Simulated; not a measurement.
Candidate structures of Mg₂Sn, without its known ambient phase (cubic antifluorite, Fm-3m), each relaxed with DFT-LDA with PAW potentials:

A: C2/m, a = 11.121 Å, b = 3.256 Å, c = 7.897 Å, α = γ = 90.00°, β = 110.85°

B: Cmcm, a = 9.313 Å, b = 5.446 Å, c = 5.257 Å, α = β = γ = 90.00°

C: P6_3/mmc, a = b = 4.9399 Å, c = 6.1442 Å, α = β = 90.00°, γ = 120.00°

D: Fddd, a = 5.237 Å, b = 9.416 Å, c = 10.688 Å, α = 90.00°, β = 90.00°, γ = 90.00°

E: Cmcm, a = 4.2427 Å, b = 13.8840 Å, c = 4.4518 Å, α = 90.00°, β = 90.00°, γ = 90.00°

Problem. Put the candidates in order of energy per atom at 0 K, lowest first, for LDA.

Solution. C (+0 meV/atom), E (+5 meV/atom), D (+17 meV/atom), A (+37 meV/atom), B (+61 meV/atom)

None of the five is the ambient phase, so C is the lowest of these candidates only. Candidates may be hypothetical structures that have never been made. All cells were relaxed under the symmetry of their starts (and spin orders); stability against distortions was not tested throughout. Scalar-relativistic: spin–orbit coupling is off unless named, which matters more the heavier the elements.

Energies hold the estimated change up to a 700 eV cutoff; steps of a few meV lie near the error of the meshes.

Potentials: the later of the program's two PAW sets.
